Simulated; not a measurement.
input.yaml

```yaml
crystal:
  lattice:
    - [0.0, 3.018387036, 3.018387036]
    - [3.018387036, 0.0, 3.018387036]
    - [3.018387036, 3.018387036, 0.0]
  atoms:
    - { symbol: Bi, position: [0.0, 0.0, 0.0] }
    - { symbol: Se, position: [0.5, 0.5, 0.5] }
basis:
  ecutwfc: 420
kpoints:
  mp_grid: { grid: [12, 12, 12] }
hamiltonian:
  xc: pbe
scf:
  occupations: { method: gaussian, width: 0.1 }
output:
  forces: true
  stress: true
  eigenvalues: true
```

Run as
```bash
dft run input.yaml --threads 1 --pin off --max-ram 2560MiB --backend cpu --events-out ev --progress --plain --runs-dir out
```

Computed with DFT PBE, scalar-relativistic, plane waves, PAW.

From the run's log, abridged (final results; tables in files aren't shown):

```
SCF 1 converged in 6 iterations: F = -17865.911695 eV  dr2 = 4.09e-8
SCF converged after 6 iterations
Free energy (F): -17865.911695 eV
Harris-Foulkes:  -17865.911695 eV  (|F-HF|=3.79e-8)
Internal energy: -17865.905069 eV  (E = F + TS)
E sigma→0 (E₀):  -17865.908382 eV
Entropy (-TS):   -0.006626 eV (-3.313 meV/atom)
Fermi energy:    10.920661 eV
--- Per-component energies (eV) ---
  E_band       = -452.263933
  E_kinetic    = 420.336131
  E_local      = -3807.054748  (includes V_loc(G=0)·N_el)
  E_nonlocal   = -34.305723
  E_hartree    = 1639.656416
  E_xc         = -256.279653
  E_vxc        = -243.323371  (∫ρ·V_xc dr)
  E_paw        = -12574.212622  (= ΣΔE_a)
  E_vpaw       = -67.218498  (= ΣTr[D̂ρ^β])
  E_aug_tail   = -0.001020  (compensation charges beyond the density's cutoff)
  E_ewald      = -3254.043851
  E_smearing   = -0.006626  (= −TS)
--- Forces (eV/Å), atoms counted from 1 ---
  atom   1  Bi     0.00000000     0.00000000     0.00000000
  atom   2  Se     0.00000000     0.00000000     0.00000000
--- Stress (GPa, compression-positive) ---
        3.896010       0.000000       0.000000
        0.000000       3.896010       0.000000
        0.000000       0.000000       3.896010
  P = ⅓ Tr σ = 3.8960 GPa (38.960 kbar)
--- Band table (eV; the first three rows and the last of 72) ---
  k-point 0: bands = ["-37.4977", "-37.4977", "-37.4959", "-37.4959", "-37.4959", "-12.4830", "-12.4830", "-12.4830", "-12.4830", "-12.4830", "-4.3270", "2.0897", "7.7697", "7.7697", "7.7697", "13.5938", "13.5938", "13.5938", "16.1629", "16.1629"]
  k-point 1: bands = ["-37.4977", "-37.4977", "-37.4959", "-37.4959", "-37.4959", "-12.4837", "-12.4837", "-12.4827", "-12.4819", "-12.4819", "-4.2625", "1.9190", "7.7895", "7.7895", "7.8601", "13.1425", "13.2903", "13.2903", "16.0374", "16.3156"]
  k-point 2: bands = ["-37.4977", "-37.4977", "-37.4959", "-37.4959", "-37.4959", "-12.4855", "-12.4855", "-12.4821", "-12.4787", "-12.4787", "-4.0722", "1.4592", "7.8506", "7.8506", "8.0869", "12.2483", "12.6137", "12.6137", "15.9611", "16.7370"]
  k-point 71: bands = ["-37.4977", "-37.4976", "-37.4958", "-37.4958", "-37.4957", "-12.5056", "-12.4814", "-12.4758", "-12.4758", "-12.4597", "-2.4427", "-0.1393", "5.1968", "5.1968", "8.8167", "10.8016", "14.6110", "14.6110", "17.0311", "17.0311"]
```

Self-consistency was reached.

Time: 4 s on 1 thread of Intel(R) Xeon(R) Platinum 8259CL CPU @ 2.50GHz (Skylake/Cascade Lake) (shared host), peak memory 0.43 GiB.

Spin–orbit coupling is left out, which can shift energies with elements as heavy as these. Spin polarisation was left out, and a magnetic state may lie lower.